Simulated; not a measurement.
## Ti2Zn: frozen-core PAW against all-electron methods

```
Ti Zn
1.0
    -1.51051    1.51051    5.29217
     1.51051   -1.51051    5.29217
     1.51051    1.51051   -5.29217
Ti Zn
2 1
Direct
  0.66374 0.66374 0.00000
  0.33626 0.33626 0.00000
  0.00000 0.00000 0.00000
```

Atoms are numbered in the order listed.

Conventional cell: a = 3.021 Å, b = 3.021 Å, c = 10.584 Å, α = 90.00°, β = 90.00°, γ = 90.00°. Ti (atom 1) is surrounded by 4 Zn at 2.75 Å and 8 Ti at 2.81 to 3.02 Å. Zn (atom 3) is surrounded by 8 Ti at 2.75 Å and 4 Zn at 3.02 Å.

Structure from Materials Project entry mp-1014229 (possibly hypothetical), not relaxed further.

Levels of theory: DFT, r2SCAN, PAW with the program's default frozen-core files, scalar-relativistic; DFT, r2SCAN, all-electron PAW with datasets made for the crystal, scalar-relativistic; DFT, r2SCAN, all-electron LAPW, scalar-relativistic.

For PAW: a Γ-centred 17×17×17 k mesh, Fermi–Dirac smearing of 0.05 eV, cutoff 500 eV, no spin polarisation; the PAW files were made with PBE, and the program remakes their frozen cores for this functional. The crystal-made all-electron datasets (AE datasets) take a cutoff of 240 eV at this cell. LAPW targets a basis error of 1 meV/atom. The runs share mesh, smearing and spin set-up. Plane-wave (PAW) pressures include the program's estimate of the Pulay term.

Stress and pressure are positive in compression.

In a metal, gradients converge slowly with the k mesh: the values move by tens of per cent from one mesh to another, at times in sign, so only the comparison on one mesh counts.

Levels count from the Fermi level.

```tsv
quantity	PAW	AE datasets	LAPW
pressure (GPa)	-0.16	-0.16	-0.16
stress xx (GPa)	-0.12	-0.13	-0.13
stress zz (GPa)	-0.23	-0.23	-0.23
force on Ti1, z (eV/Å)	-0.016	-0.016	-0.016
highest filled level at S (eV)	-0.637	-0.638	-0.638
lowest empty level at S (eV)	0.362	0.363	0.363
highest filled level at Γ (eV)	-1.518	-1.515	-1.515
lowest empty level at Γ (eV)	0.432	0.433	0.433
highest filled level at S0 (eV)	-0.637	-0.638	-0.638
lowest empty level at S0 (eV)	0.362	0.363	0.363
field gradient Vzz at Ti1 (10²¹ V/m²)	0.84	0.85	–
field gradient Vzz at Zn3 (10²¹ V/m²)	-1.35	-1.39	–
```

Timing: 3 timed runs behind this (inputs of 3 atoms) took 1.7 to 2.5 min of wall time each, on one thread of Arm Neoverse V2. Launch command: `dft run input.yaml --threads 1 --pin off --max-ram 4096MiB --backend cpu --events-out ev --progress --plain --runs-dir out`. The hosts were shared with other jobs. The program was a development build.
